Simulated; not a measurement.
**Calculated with an electronic-structure code: TlGaSe$_{2}$, vacancy hop by nudged elastic band**

input.yaml:

```yaml
crystal:
  lattice:
    - [0.0, -8.0e-07, 12.748894]
    - [3.999799, -3.9997992, 3.18722325]
    - [3.999799, 3.9997992, -3.18722325]
  atoms:
    - { symbol: Tl, position: [0.12468967, 0.00181387, 0.00432585] }
    - { symbol: Ga, position: [0.37380996, 0.5006191, 0.5002159] }
    - { symbol: Ga, position: [0.12431986, 0.50118688, 0.49403661] }
    - { symbol: Se, position: [0.32935162, 0.49616981, 0.81602038] }
    - { symbol: Se, position: [0.07611712, 0.19116995, 0.50302124] }
    - { symbol: Se, position: [0.17195842, 0.49855231, 0.18688814] }
    - { symbol: Se, position: [0.42186498, 0.81411215, 0.49882855] }
    - { symbol: Tl, position: [0.62768021, 0.0018409, -0.00063057] }
    - { symbol: Tl, position: [0.87399671, 0.00280957, -0.00288901] }
    - { symbol: Ga, position: [0.87163645, 0.51153412, 0.49490206] }
    - { symbol: Ga, position: [0.62264698, 0.50559181, 0.50050407] }
    - { symbol: Se, position: [0.82949534, 0.49873159, 0.81022064] }
    - { symbol: Se, position: [0.57777437, 0.18599645, 0.49571848] }
    - { symbol: Se, position: [0.67178844, 0.49671376, 0.18629776] }
    - { symbol: Se, position: [0.92293435, 0.81218509, 0.50326784] }
kpoints:
  mp_grid: { grid: [2, 3, 3] }
magnetization:
  spin_polarized: false
scf:
  occupations: { method: fermi_dirac, width: 0.1 }
hamiltonian:
  pseudopotentials: { kind: paw }
  xc: pbe
basis:
  ecutwfc: 420
neb:
  images: 3
  relax_end_points: true
  climbing: true
  f_tol: 0.1
  max_iterations: 40
  order_check: false
  final_atoms:
    - { symbol: Tl, position: [0.12468967, 0.00181387, 0.00432585] }
    - { symbol: Ga, position: [0.37380996, 0.5006191, 0.5002159] }
    - { symbol: Ga, position: [0.12431986, 0.50118688, 0.49403661] }
    - { symbol: Se, position: [0.32935162, 0.49616981, 0.81602038] }
    - { symbol: Se, position: [0.07611712, 0.19116995, 0.50302124] }
    - { symbol: Se, position: [0.17195842, 0.49855231, 0.18688814] }
    - { symbol: Se, position: [0.42186498, 0.81411215, 0.49882855] }
    - { symbol: Tl, position: [0.37557837, -0.00335918, -0.00259303] }
    - { symbol: Tl, position: [0.87399671, 0.00280957, -0.00288901] }
    - { symbol: Ga, position: [0.87163645, 0.51153412, 0.49490206] }
    - { symbol: Ga, position: [0.62264698, 0.50559181, 0.50050407] }
    - { symbol: Se, position: [0.82949534, 0.49873159, 0.81022064] }
    - { symbol: Se, position: [0.57777437, 0.18599645, 0.49571848] }
    - { symbol: Se, position: [0.67178844, 0.49671376, 0.18629776] }
    - { symbol: Se, position: [0.92293435, 0.81218509, 0.50326784] }
```

The command:

```bash
dft run input.yaml --threads 4 --pin off --max-ram 8192MiB --backend cpu --events-out ev --progress --plain --runs-dir out
```

Origin of the cell: a database entry, scaled a little.

The cell is 2×1×1 cells of TlGaSe2 with one Tl taken out; atom 8 (Tl) hops into the empty site, 3.22 Å away before the end points are relaxed. All atoms were shaken by about 0.02 Å first.

Output (shortened):

```
Warning: neb: disabling space-group detection — the band's intermediate images generally break the endpoint symmetry, so no spatial operation reduces the k-mesh or symmetrises the density, ex […]
Pseudopotentials: kind: paw
Pseudopotential: Tl, paw, valence charge 13, recommended cutoff 420 eV (normal), Tl.paw
Pseudopotential: Ga, paw, valence charge 13, recommended cutoff 420 eV (normal), Ga.paw
Pseudopotential: Se, paw, valence charge 16, recommended cutoff 420 eV (normal), Se.paw
Functional definition: PBE
  exchange = pbe_x(kappa = kappa, mu = beta*pi^2/3)
  correlation = pbe_c(beta = beta)
parallel-image band execution: 3 concurrent image workers
NEB image 0
Crystal: 15 atoms, lattice volume = 407.924 Å³
Basis set: ecut = 420 eV, 7977 PW (Γ), exchange–correlation on 180×90×90 points (8 copies of the dense FFT grid, shifted against one another)
[… 9 lines left out …]
Initial density: superposition of atomic densities (neutral atoms: chi_scale 0, normalization atom), corrected by the library's trained network
Functional: x = pbe(κ = 0.804, μ = 0.219515), c = pbe(β = 0.066725)
SCF iter   1: F=—  HF=-93224.464174 eV  Δρ=1.69e-3  dr2=2.22e-2  defer=4
SCF iter   2: F=—  HF=-93224.462887 eV  Δρ=7.00e-4  dr2=3.87e-3  defer=10
SCF iter   3: F=—  HF=-93224.462271 eV  Δρ=4.15e-4  dr2=1.51e-3  defer=10
[… 2 lines left out …]
SCF iter   6: F=—  HF=-93224.461824 eV  Δρ=1.37e-5  dr2=1.73e-6  defer=10
SCF iter   7: F=—  HF=-93224.461824 eV  Δρ=5.23e-6  dr2=1.94e-7  defer=10
SCF iter   8: F=-93224.461824 eV  HF=-93224.461824 eV  Δρ=1.77e-6  dr2=2.88e-8
NEB iter   1: max|band force component| = 1.930e-1 eV/Å  barrier→ = 0.1945 eV  barrier← = 0.1944 eV  CI = image 2  Δτ_max = 0.0625 Å  (47 SCF iters)
NEB iter   2: max|band force component| = 6.151e-2 eV/Å  barrier→ = 0.1469 eV  barrier← = 0.1468 eV  CI = image 2  Δτ_max = 0.0543 Å  (25 SCF iters)
NEB iter   3: max|band force component| = 7.579e-2 eV/Å  barrier→ = 0.1392 eV  barrier← = 0.1391 eV  CI = image 2  Δτ_max = 0.0195 Å  (7 SCF iters)
NEB iter   4: max|band force component| = 7.463e-2 eV/Å  barrier→ = 0.1356 eV  barrier← = 0.1355 eV  CI = image 2  Δτ_max = 0.0000 Å  (7 SCF iters)
--- NEB band (5 images, 4 band iterations, 86 SCF iterations, 72 more in tests of the images' electronic states and relaxations of end points) ---
  forward barrier  = 0.135620 eV
  backward barrier = 0.135500 eV
  lagrangian_above_aufbau_ev (what the smearing adds, to first order; not taken off the barriers): saddle image -0.104294 eV, end points -0.085602 and -0.085361 eV
  climbing image's point = of an order that was not read
  energies are F+E_penalty+E_count in eV, relative to image 0
  image     s (Å)  Δ vs image 0  max|band force component| (eV/Å)
      0    0.0000      0.000000                                 —
      1    0.5462      0.072680                          7.353e-2
  *   2    1.1192      0.135620                          3.622e-2
      3    1.6890      0.073282                          7.463e-2
      4    2.2313      0.000120                                 —
```

The converged band:

```tsv
image	path over all atoms (Å)	ΔF (eV)	Tl x	y	z (Å)
0	0.00	0.000	0.03	0.04	7.46
1	0.55	0.073	0.01	0.02	6.93
2	1.12	0.136	0.00	-0.01	6.37
3	1.69	0.073	-0.01	-0.03	5.82
4	2.23	0.000	-0.02	-0.06	5.30
```

Relaxed start, forces in eV/Å:

```xyz
15
Lattice="0.000 0.000 12.749 4.000 -4.000 3.187 4.000 4.000 -3.187" Properties=species:S:1:pos:R:3:forces:R:3 pbc="T T T" image=0
Tl    0.026   -0.058    2.106   -0.001    0.001   -0.002
Ga    4.069   -0.007    4.783   -0.002    0.000    0.000
Ga    4.000   -0.007    1.596    0.003    0.000    0.001
Se    5.327    1.313    3.162   -0.002    0.000    0.000
Se    2.622    1.266    0.022    0.000   -0.001   -0.001
Se    2.748   -1.363    3.214    0.001   -0.001    0.000
Se    5.327   -1.328    6.403   -0.002    0.000    0.001
Tl    0.025    0.043    7.461    0.000    0.000    0.001
Tl   -0.029   -0.007   11.158    0.000   -0.001    0.000
Ga    3.948   -0.008   11.157   -0.002    0.000   -0.001
Ga    3.999   -0.008    7.969    0.003    0.001    0.000
Se    5.301    1.312    9.584    0.001    0.001    0.000
Se    2.748    1.348    6.351    0.001    0.000    0.000
Se    2.622   -1.282    9.543    0.000    0.001    0.001
Se    5.302   -1.327   12.730    0.001   -0.001    0.000
```

Highest image (2), forces in eV/Å:

```xyz
15
Lattice="0.000 0.000 12.749 4.000 -4.000 3.187 4.000 4.000 -3.187" Properties=species:S:1:pos:R:3:forces:R:3 pbc="T T T" image=2
Tl    0.039   -0.108    1.820    0.009    0.002   -0.001
Ga    4.032   -0.047    4.771    0.026    0.004    0.036
Ga    4.033   -0.022    1.581    0.023    0.013    0.032
Se    5.426    1.199    3.199   -0.020   -0.004   -0.016
Se    2.684    1.315    0.043    0.005   -0.002    0.002
Se    2.706   -1.336    3.183   -0.013   -0.016   -0.014
Se    5.207   -1.413    6.434    0.002    0.007   -0.010
Tl    0.002   -0.007    6.374    0.000    0.000    0.000
Tl   -0.036    0.094   10.930   -0.009   -0.002    0.001
Ga    3.969    0.008   11.169   -0.023   -0.013   -0.033
Ga    3.971    0.033    7.979   -0.027   -0.004   -0.036
Se    5.297    1.321    9.567    0.013    0.016    0.015
Se    2.796    1.399    6.317   -0.001   -0.007    0.009
Se    2.577   -1.213    9.552    0.021    0.004    0.016
Se    5.319   -1.329   12.708   -0.005    0.002   -0.001
```

Relaxed end, forces in eV/Å:

```xyz
15
Lattice="0.000 0.000 12.749 4.000 -4.000 3.187 4.000 4.000 -3.187" Properties=species:S:1:pos:R:3:forces:R:3 pbc="T T T" image=4
Tl    0.023   -0.006    1.593    0.008   -0.001    0.000
Ga    4.003   -0.009    4.782    0.000    0.005   -0.009
Ga    4.051   -0.007    1.593    0.000    0.000   -0.001
Se    5.380    1.265    3.206    0.000    0.004    0.009
Se    2.700    1.314    0.020   -0.006    0.002   -0.001
Se    2.700   -1.327    3.166   -0.005   -0.001    0.001
Se    5.256   -1.364    6.398   -0.002    0.000    0.009
Tl   -0.019   -0.057    5.296   -0.002   -0.001   -0.008
Tl   -0.018    0.043   10.639   -0.003    0.002    0.007
Ga    4.003   -0.004   11.153    0.001   -0.005    0.008
Ga    3.938   -0.007    7.967    0.005    0.000    0.001
Se    5.256    1.351    9.537   -0.001    0.000   -0.009
Se    2.677    1.313    6.347    0.003    0.001    0.000
Se    2.678   -1.327    9.588    0.003   -0.001    0.001
Se    5.380   -1.278   12.729    0.001   -0.005   -0.009
```

Barrier of this path: 0.14 eV forwards, 0.14 eV backwards, after 4 band iterations.

Caveats: no moments, though an odd count or open d shells may carry them; no spin-orbit coupling, though heavy elements are present; the k mesh is coarse if the cell is a metal; a small cell with a neutral vacancy and no spin, whose shape can make like sites unlike; the cell is held at a rescaled volume, and strain moves barriers; the hop was drawn among near neighbours and need not be the easiest path; few images and a loose tolerance, and neither the top nor the ends were tested for their order.

It ran for 7 min on 4 threads of Arm Neoverse V1, with other jobs on the host, peak memory 2.7 GiB, from the program's own first density.
